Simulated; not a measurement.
A run. Input:

Input:
```yaml
crystal:
  lattice:
    - [-2.7773134909, 2.7773134909, 4.3481459593]
    - [2.7773134909, -2.7773134909, 4.3481459593]
    - [2.7773134909, 2.7773134909, -4.3481459593]
  atoms:
    - { symbol: Si, position: [0.75, 0.25, 0.5] }
    - { symbol: Si, position: [0.0, 0.0, 0.0] }
    - { symbol: S, position: [0.0926131547, 0.125, 0.4676131547] }
    - { symbol: S, position: [0.875, 0.3426131547, 0.9676131547] }
    - { symbol: S, position: [0.6573868453, 0.625, 0.5323868453] }
    - { symbol: S, position: [0.375, 0.9073868453, 0.0323868453] }
kpoints:
  mp_grid: { grid: [7, 7, 7] }
  band_path:
    path:
      - [[0.0, 0.0, 0.0], [0.0, 0.0, 0.5], [0.25, 0.25, 0.25], [0.0, 0.5, 0.0], [0.0, 0.0, 0.0], [0.5, 0.5, -0.5], [0.3519956354, 0.6480043646, -0.3519956354]]  # Γ-X-P-N-Γ-M-S
      - [[-0.3519956354, 0.3519956354, 0.3519956354], [0.0, 0.0, 0.0]]  # S_0-Γ
      - [[0.0, 0.0, 0.5], [-0.2039912708, 0.2039912708, 0.5]]  # X-R
      - [[0.5, 0.5, -0.2039912708], [0.5, 0.5, -0.5]]  # G-M
      - [VBM, CBM]
    npoints: 12
hamiltonian:
  xc: r2scan
  pseudopotentials: { kind: paw }
scf:
  n_extra_bands: 12
  convergence: { dr2_threshold: 0.0000000001 }
  occupations: { method: fixed }
checkpoint: { write: static.run }
output:
  forces: true
  stress: true
  eigenvalues: true
  cutoff_correction: 700 eV
  dos:
    e_range: [-15.0, 12.0]
    de: 0.05
    nscf_kmesh: { grid: [11, 11, 11] }
    projected: { site_lists: { cell: [S, Si] } }
```

Output (shortened):

```
Pseudopotential: Si, paw, valence charge 4
Pseudopotential: S, paw, valence charge 6
Functional definition: r2SCAN
Crystal: 6 atoms, lattice volume = 134.157 Å³
Basis set: ecut = 500 eV, 3415 PW (Γ), exchange–correlation on 180×180×180 points (64 copies of the dense FFT grid, shifted against one another)
Bands: 28, of which v1, the nominal top of the filled ones, is band 16 counted from 1 (15 counted from 0)
Symmetry: 8 space group operations
Space group: I-42d (ITA 122), of the structure as read, at distance tolerance 5.1e-5 Å
k-points: 40 of 343 (time reversal used)
SCF iter   1: F=—  HF=-4905.785075 eV  |F-HF|=—  |Δ(HF+E_count)|=         —  Δρ=4.97e-3  dr2=4.48e-2  dr2_τ=7.78e-2  ethr=1.77e-3  ⟨swp⟩=5.4  Hψ=5270  notcnv=0  defer=389
preconditioner: auto → none
SCF iter   2: F=—  HF=-4905.834455 eV  |F-HF|=—  |Δ(HF+E_count)|=   4.94e-2  Δρ=2.61e-3  dr2=6.32e-3  dr2_τ=1.88e-4  ethr=1.40e-4  ⟨swp⟩=2.5  Hψ=2114  notcnv=0  defer=394
SCF iter   3: F=—  HF=-4905.832616 eV  |F-HF|=—  |Δ(HF+E_count)|=   1.84e-3  Δρ=9.96e-4  dr2=9.83e-4  dr2_τ=4.67e-5  ethr=1.97e-5  ⟨swp⟩=2.5  Hψ=1454  notcnv=0  defer=400
SCF iter   4: F=—  HF=-4905.832572 eV  |F-HF|=—  |Δ(HF+E_count)|=   4.42e-5  Δρ=1.98e-4  dr2=3.55e-5  dr2_τ=1.49e-6  ethr=3.07e-6  ⟨swp⟩=2.2  Hψ=1457  notcnv=0  defer=400
SCF iter   5: F=—  HF=-4905.832575 eV  |F-HF|=—  |Δ(HF+E_count)|=   2.51e-6  Δρ=5.55e-5  dr2=3.82e-6  dr2_τ=2.88e-7  ethr=1.11e-7  ⟨swp⟩=2.8  Hψ=1674  notcnv=0  defer=289
SCF iter   6: F=—  HF=-4905.832575 eV  |F-HF|=—  |Δ(HF+E_count)|=   1.87e-7  Δρ=1.01e-5  dr2=9.89e-8  dr2_τ=1.28e-9  ethr=1.19e-8  ⟨swp⟩=2.9  Hψ=1640  notcnv=0  defer=267
SCF iter   7: F=—  HF=-4905.832613 eV  |F-HF|=—  |Δ(HF+E_count)|=   3.83e-5  Δρ=1.59e-6  dr2=2.04e-9  dr2_τ=6.06e-11  ethr=3.09e-10  ⟨swp⟩=2.0  Hψ=1547  notcnv=0  defer=257
SCF iter   8: F=-4905.832613 eV  HF=-4905.832613 eV  |F-HF|=7.28e-12  |Δ(HF+E_count)|=  4.17e-10  Δρ=1.29e-7  dr2=2.26e-11  dr2_τ=1.10e-12  ethr=1.00e-12  ⟨swp⟩=12.9  Hψ=8575  notcnv=0
SCF 1 converged in 8 iterations: F = -4905.832613 eV  dr2 = 2.26e-11
NSCF: frozen V_eff on 30 k-points
NSCF: frozen V_eff on 30 k-points
NSCF: frozen V_eff on 30 k-points
NSCF: frozen V_eff on 7 k-points
NSCF: frozen V_eff on 11 k-points
NSCF: frozen V_eff on 11 k-points
NSCF: frozen V_eff on 9 k-points
NSCF: frozen V_eff on 7 k-points
NSCF: frozen V_eff on 10 k-points
NSCF: frozen V_eff on 2 k-points
NSCF: frozen V_eff on 125 k-points
NSCF: frozen V_eff on 126 k-points
SCF converged after 8 iterations
Free energy (F): -4905.832613 eV
Harris-Foulkes:  -4905.832613 eV  (|F-HF|=7.28e-12)
Internal energy: -4905.832613 eV  (E = F + TS)
E sigma→0 (E₀):  -4905.832613 eV
Estimated correction to a cutoff of 700 eV: -0.004185 eV
Fermi energy:    3.214393 eV
--- Per-component energies (eV) ---
  E_band       = -69.365297
  E_kinetic    = 511.871959
  E_local      = -703.302199  (includes V_loc(G=0)·N_el)
  E_nonlocal   = 160.658349
  E_hartree    = 222.040162
  E_xc         = -470.846732
  E_vxc        = -479.957451  (∫ρ·V_xc dr)
  E_paw        = -3476.821677  (= ΣΔE_a)
  E_vpaw       = -25.331814  (= ΣTr[D̂ρ^β])
  E_aug_tail   = 0.000012  (compensation charges beyond the density's cutoff)
  E_vtau       = 22.615457  (kinetic-family band-sum trace: ∫τ·v_τ [+ j·A + Jᵃ·Aᵃ] dr)
  E_ewald      = -1148.840555
  E_core_change = -0.591933  (= ΣΔE_core)
  E_smearing   =  0.000000  (= −TS)
  E_closure    = 0.000000  (closes the sum)
  Σ components = -4905.832613   (vs F -4905.832613, Δ=0.00e0)
  [band-id]    e_kinetic+e_local+e_nonlocal+2·e_hartree+e_vxc+e_vpaw+e_augmentation_tail+e_vtau = -69.365362   (vs E_band -69.365297, Δ=-6.47e-5)
--- Forces (eV/Å), atoms counted from 1 ---
  atom   1  Si     0.00000000     0.00000000     0.00000000
  atom   2  Si     0.00000000     0.00000000     0.00000000
  atom   3  S      0.00000000     0.00134306     0.00000000
  atom   4  S      0.00134306     0.00000000     0.00000000
  atom   5  S      0.00000000    -0.00134306     0.00000000
  atom   6  S     -0.00134306     0.00000000     0.00000000
  max |Σ_I F_I| component: 9.52e-17 eV/Å
--- Stress (GPa, compression-positive) ---
        0.002971       0.000000       0.000000
        0.000000       0.002971       0.000000
        0.000000       0.000000      -0.003528
  P = ⅓ Tr σ = 0.0008 GPa (0.008 kbar)
--- Band table (eV; the first three rows and the last of 40) ---
  k-point 0: bands = ["-11.5435", "-9.1038", "-9.1038", "-8.5977", "-5.3958", "-1.7600", "-1.7600", "-0.8868", "-0.8592", "-0.0121", "1.5088", "1.8941", "1.8941", "2.7545", "2.7545", "3.0942", "6.7953", "8.0460", "8.0909", "9.3596", "9.3596", "9.9832", …
  k-point 1: bands = ["-11.4395", "-9.2732", "-9.1312", "-8.6615", "-5.2088", "-2.2002", "-1.6369", "-0.7660", "-0.3483", "-0.0876", "1.6661", "1.9094", "1.9360", "2.4384", "2.6849", "2.9068", "7.0577", "8.2562", "8.3482", "9.2046", "9.3975", "10.1539", …
  k-point 2: bands = ["-11.1423", "-9.6762", "-9.1760", "-8.8411", "-4.7366", "-2.8429", "-1.2797", "-0.5583", "-0.2459", "0.4136", "1.2707", "1.8654", "2.2156", "2.4907", "2.6420", "2.6961", "7.4352", "8.0201", "8.5808", "8.9828", "9.6321", "9.7690", …
  k-point 39: bands = ["-10.4713", "-10.3716", "-9.2332", "-9.1770", "-3.5679", "-3.3357", "-1.0053", "-0.9189", "0.6445", "0.9266", "1.0788", "1.4360", "1.4917", "1.9007", "2.9902", "3.1506", "6.9750", "7.3720", "7.4197", "7.8149", "9.5616", "9.7502", …
```

Cost: around 2.4 core-minutes (rough) on shared cores.

The first step of the workflow began from a Materials Project structure, measured or hypothetical; the Crystallography Open Database files this formula in space group No. 122, but the cells were not matched. Its standing as an ambient phase is unchecked. Symmetry was held in the r²SCAN relaxation; whether a distortion lowers the energy is not shown.

Potentials: the later of the program's two PAW sets.

The program is a plane-wave DFT code.
